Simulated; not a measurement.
**Property card for K$_{2}$Se**

K2Se:
```yaml
crystal:
  lattice:
    - [0.00000, 3.87325, 3.87325]
    - [3.87325, 0.00000, 3.87325]
    - [3.87325, 3.87325, 0.00000]
  atoms:
    - { symbol: K, position: [0.25000, 0.25000, 0.25000] }
    - { symbol: K, position: [0.75000, 0.75000, 0.75000] }
    - { symbol: Se, position: [0.00000, 0.00000, 0.00000] }
```

Space group Fm-3m (No. 225), anti-fluorite; conventional cell a = b = c = 7.7465 Å, α = β = γ = 90.00°.

Method: the unnamed program at the PBE level (PAW). Geometry: relaxed at this level of theory. Other levels are named where they apply.

**Cell and energy**

- Volume per atom: 38.74 Å³
- Density: 2.25 g/cm³
- Formation energy from the elements (no fitted shifts): -1.11 eV/atom

**Electronic structure**

- Band gap = 2.09 eV (indirect)
- Valence-band maximum = at X
- Conduction-band minimum = at Γ
- Smallest direct gap on the standard path = 2.21 eV
- Electron effective mass = 0.32 mₑ (isotropic)

**Mechanics**

* **Bulk modulus (Birch–Murnaghan fit)**: 159 kbar
* **Pressure derivative B′**: 4.4

The workflow started from an entry of the Crystallography Open Database (COD). Its standing as an ambient phase is unchecked. The cell was relaxed with PBE under the symmetry of its start; whether a distortion lowers the energy is not shown. The references are the lowest solids computed at this level, not always the standard phases. Scalar-relativistic: spin–orbit coupling is off unless named, which matters more the heavier the elements.

Potentials: the later of the program's two PAW sets.
